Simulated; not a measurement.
Input and command of a calculation (plane waves; scalar-relativistic PAW potentials unless the input names others):

```yaml
crystal:
  lattice:
    - [4.6483891179, 0.0, 0.0]
    - [0.0, 4.6483891179, 0.0]
    - [0.0, 0.0, 3.0485273898]
  atoms:
    - { symbol: In, position: [0.0, 0.5, 0.5] }
    - { symbol: In, position: [0.5, 0.0, 0.5] }
    - { symbol: Os, position: [0.0, 0.0, 0.0] }
basis:
  ecutwfc: 420
kpoints:
  mp_grid: { grid: [10, 10, 16] }
hamiltonian:
  xc: pbe
scf:
  occupations: { method: gaussian, width: 0.1 }
  mixing: { algorithm: broyden, beta: 1.0, ndim: 1, preconditioner: none }
  max_iter: 75
output:
  forces: true
  eigenvalues: true
  stress: true
```

```bash
dft run input.yaml --threads 1 --pin off --max-ram 2560MiB --backend cpu --events-out ev --progress --plain --runs-dir out
```

Abridged log:
```
Pseudopotentials: kind: paw
Pseudopotential: In, paw, valence charge 13, recommended cutoff 420 eV (normal)
Pseudopotential: Os, paw, valence charge 16, recommended cutoff 420 eV (normal)
Functional definition: PBE
Crystal: 3 atoms, lattice volume = 65.871 Å³
Basis set: ecut = 420 eV, 1275 PW (Γ), exchange–correlation on 64×64×48 points (8 copies of the dense FFT grid, shifted against one another)
Bands: 26, of which v1, the nominal top of the filled ones, is band 21 counted from 1 (20 counted from 0)
Symmetry: 16 space group operations
Space group: P4/mmm (ITA 123), of the structure as read, at distance tolerance 4.0e-5 Å
k-points: 189 of 1600
Initial density: superposition of atomic densities (neutral atoms: chi_scale 0, normalization atom), corrected by the library's trained network
Initial wavefunctions: pseudopotential atomic-orbital guess
Functional: x = pbe(κ = 0.804, μ = 0.21951497), c = pbe(β = 0.06672455)
SCF iter   1: F=—  HF=-22579.511361 eV  |F-HF|=—  |Δ(HF+E_count)|=         —  Δρ=6.31e-3  dr2=4.57e-2  ethr=1.77e-3  ⟨swp⟩=5.9  Hψ=20731  notcnv=0
SCF iter   2: F=—  HF=-22579.630850 eV  |F-HF|=—  |Δ(HF+E_count)|=   1.19e-1  Δρ=2.23e-2  dr2=8.28e-1  ethr=1.09e-4  ⟨swp⟩=2.2  Hψ=11149  notcnv=0  defer=126  κ⁻¹=1.0e0(r=1)
SCF iter   3: F=—  HF=-22579.505876 eV  |F-HF|=—  |Δ(HF+E_count)|=   1.25e-1  Δρ=2.37e-3  dr2=5.80e-3  ethr=1.09e-4  ⟨swp⟩=2.6  Hψ=9769  notcnv=0  defer=126  κ⁻¹=1.0e0(r=1)
SCF iter   4: F=—  HF=-22579.505138 eV  |F-HF|=—  |Δ(HF+E_count)|=   7.38e-4  Δρ=1.70e-3  dr2=1.69e-3  ethr=1.38e-5  ⟨swp⟩=2.0  Hψ=9495  notcnv=0  defer=4  κ⁻¹=1.0e0(r=1)
SCF iter   5: F=—  HF=-22579.505105 eV  |F-HF|=—  |Δ(HF+E_count)|=   3.29e-5  Δρ=1.72e-3  dr2=4.42e-3  ethr=4.02e-6  ⟨swp⟩=2.0  Hψ=8027  notcnv=0  defer=4  κ⁻¹=1.0e0(r=1)
SCF iter   6: F=—  HF=-22579.507206 eV  |F-HF|=—  |Δ(HF+E_count)|=   2.10e-3  Δρ=3.29e-3  dr2=1.61e-2  ethr=4.02e-6  ⟨swp⟩=2.6  Hψ=8919  notcnv=0  defer=4  κ⁻¹=1.0e0(r=1)
SCF iter   7: F=—  HF=-22579.504522 eV  |F-HF|=—  |Δ(HF+E_count)|=   2.68e-3  Δρ=8.36e-4  dr2=3.80e-4  ethr=4.02e-6  ⟨swp⟩=2.0  Hψ=8487  notcnv=0  defer=4  κ⁻¹=1.0e0(r=1)
SCF iter   8: F=—  HF=-22579.504601 eV  |F-HF|=—  |Δ(HF+E_count)|=   7.83e-5  Δρ=1.02e-3  dr2=1.03e-3  ethr=9.06e-7  ⟨swp⟩=2.0  Hψ=8050  notcnv=0  defer=4  κ⁻¹=1.0e0(r=1)
   ...
SCF iter  26: F=—  HF=-22579.504339 eV  |F-HF|=—  |Δ(HF+E_count)|=   6.39e-7  Δρ=4.54e-5  dr2=1.93e-6  ethr=3.41e-9  ⟨swp⟩=2.1  Hψ=8499  notcnv=0  defer=2  κ⁻¹=1.0e0(r=1)
SCF iter  27: F=—  HF=-22579.504339 eV  |F-HF|=—  |Δ(HF+E_count)|=   3.88e-7  Δρ=2.69e-5  dr2=5.95e-7  ethr=3.41e-9  ⟨swp⟩=2.0  Hψ=7738  notcnv=0  defer=2  κ⁻¹=1.0e0(r=1)
SCF iter  28: F=—  HF=-22579.504340 eV  |F-HF|=—  |Δ(HF+E_count)|=   1.41e-6  Δρ=7.86e-5  dr2=9.84e-6  ethr=1.42e-9  ⟨swp⟩=2.7  Hψ=9023  notcnv=0  defer=2  κ⁻¹=1.0e0(r=1)
SCF iter  29: F=—  HF=-22579.504339 eV  |F-HF|=—  |Δ(HF+E_count)|=   1.47e-6  Δρ=2.09e-5  dr2=3.88e-7  ethr=1.42e-9  ⟨swp⟩=2.7  Hψ=8964  notcnv=0  defer=2  κ⁻¹=1.0e0(r=1)
SCF iter  30: F=—  HF=-22579.504339 eV  |F-HF|=—  |Δ(HF+E_count)|=   4.02e-8  Δρ=1.74e-5  dr2=1.62e-7  ethr=9.24e-10  ⟨swp⟩=2.0  Hψ=7989  notcnv=0  defer=2  κ⁻¹=1.0e0(r=1)
SCF iter  31: F=—  HF=-22579.504339 eV  |F-HF|=—  |Δ(HF+E_count)|=   1.98e-8  Δρ=1.99e-5  dr2=6.15e-7  ethr=3.85e-10  ⟨swp⟩=2.0  Hψ=8474  notcnv=0  defer=2  κ⁻¹=1.0e0(r=1)
SCF iter  32: F=—  HF=-22579.504339 eV  |F-HF|=—  |Δ(HF+E_count)|=   9.79e-8  Δρ=2.70e-5  dr2=1.02e-6  ethr=3.85e-10  ⟨swp⟩=2.6  Hψ=8765  notcnv=0  defer=2  κ⁻¹=1.0e0(r=1)
SCF iter  33: F=-22579.504339 eV  HF=-22579.504339 eV  |F-HF|=4.20e-8  |Δ(HF+E_count)|=   1.79e-7  Δρ=8.68e-6  dr2=4.25e-8  ethr=2.38e-10  ⟨swp⟩=5.1  Hψ=20954  notcnv=0
SCF 1 converged in 33 iterations: F = -22579.504339 eV  dr2 = 4.25e-8
SCF converged after 33 iterations
Stability not checked: this state was not tested for a lower state beside it, because the mixer in use, unlike msr1, does not test its closes by its own steps (another_mixer; see scf.mixing.algorithm and scf.lower_state_search)
Free energy (F): -22579.504339 eV
Harris-Foulkes:  -22579.504339 eV  (|F-HF|=4.20e-8)
Internal energy: -22579.498252 eV  (E = F + TS)
E sigma→0 (E₀):  -22579.501295 eV
Entropy (-TS):   -0.006087 eV (-2.029 meV/atom)
Fermi energy:    13.501932 eV
--- Forces (eV/Å), atoms counted from 1 ---
  atom   1  In     0.00000000     0.00000000     0.00000000
  atom   2  In     0.00000000     0.00000000     0.00000000
  atom   3  Os     0.00000000     0.00000000     0.00000000
--- Stress (GPa, compression-positive) ---
       -0.000516       0.000000       0.000000
        0.000000      -0.000516       0.000000
        0.000000       0.000000      -0.000985
  P = ⅓ Tr σ = -0.0007 GPa (-0.007 kbar)
```

One setting here is unusual or wrong in general: mixing far too strong (scf.mixing: not typed → {"algorithm": "broyden", "beta": 1.0, "ndim": 1, "preconditioner": "none"}). For this cell it did little harm to the result: the run converged in 33 SCF iterations with an energy at zero smearing within 0.01 meV/atom of the reference's, pressure 0.00 GPa, largest force 0.000 eV/Å, no gap on the mesh. A reference run on usual settings, whose relaxation ended at this geometry, converged, and the end of its own relaxation has pressure 0.00 GPa, largest force 0.000 eV/Å, no gap on the mesh.

The run took 46 s on 1 thread of Intel(R) Xeon(R) 6975P-C (Granite Rapids) (shared host), peak memory 0.53 GiB.